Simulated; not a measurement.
YIn:
```
YIn
1.0
    3.76787     0.00000     0.00000
    0.00000     3.76787     0.00000
    0.00000     0.00000     3.76787
Y In
1 1
Cartesian
  1.88393   1.88393   1.88393
  0.00000   0.00000   0.00000
```

Relaxed with PBE. Special points in fractions of this cell's reciprocal vectors: Γ (0.000, 0.000, 0.000); X (0.000, 0.500, 0.000); M (0.500, 0.500, 0.000); R (0.500, 0.500, 0.500).

### Question
List the band energies nearest the Fermi level at these points for the unnamed program at the PBE with spin–orbit coupling level (PAW).

### Answer
In eV from the Fermi level; about four levels below and three above (degenerate sets whole), none deeper than 8.9 eV; points with the same levels are listed once.

```
k                    below                          above
-  -----------------------  -----------------------------
Γ  -0.30 -0.30 -0.30 -0.30  2.61 2.61 3.17 3.17 3.17 3.17
X  -5.65 -5.65 -4.04 -4.04            0.14 0.14 0.60 0.60
M  -1.40 -1.40 -0.37 -0.37            2.14 2.14 2.17 2.17
R  -2.37 -2.37 -2.37 -2.37  3.53 3.53 3.79 3.79 3.79 3.79
```

Space group Pm-3m (CsCl type). The first step of the workflow began from a Materials Project structure, measured or hypothetical; the Crystallography Open Database files this formula in space group No. 221, but the cells were not matched. Whether it is the stable phase at ambient conditions was not checked. The cell was relaxed with PBE under the symmetry of its start; phonons on a q-mesh show no instability. The run is not spin-polarised.

Potentials: the later of the program's two PAW sets.
